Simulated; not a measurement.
One crystal and one scan (energy against volume) at two levels, PBE-D3(BJ) (plane waves to 420 eV, PAW, scalar-relativistic) and r2SCAN+rVV10 (plane waves to 500 eV, PAW, scalar-relativistic), each from its own relaxed cell and on its own mesh.

The crystal is TaS$_{2}$ (CdI2 type); the cell is scaled evenly about its relaxed volume V₀.

E stands for the smeared free energy. Spin-orbit coupling is left out, though Ta is heavy. TaS2 is run without spin polarisation. TaS2 was relaxed with its symmetry unable to fall. With the shape held, the modulus is that of even scaling; a crystal free to change shape is softer.

| quantity | run 1 | run 2 |
|---|---|---|
| Lattice constant a (Å) | 3.366 | 3.329 |
| Lattice constant c (Å) | 5.954 | 5.786 |
| Relaxed volume (Å³/atom) | 19.48 | 18.51 |
| Bulk modulus at fixed cell shape B₀ (third-order Birch-Murnaghan fit) (GPa) | 58.3 | 59.6 |
| Pressure derivative B₀′ (fit) | 4.2 | 4.8 |

**Question.** Which run is which level?

**Answer.** Run 2 is PBE-D3(BJ), run 1 is r2SCAN+rVV10. PBE-D3(BJ) gives the higher value for: bulk modulus at fixed cell shape B₀; pressure derivative B₀′. PBE-D3(BJ) gives the lower value for: lattice constant a; lattice constant c; relaxed volume.

(A scan under strain: stresses follow from slopes of the energy per volume, elastic moduli from its curvatures.)
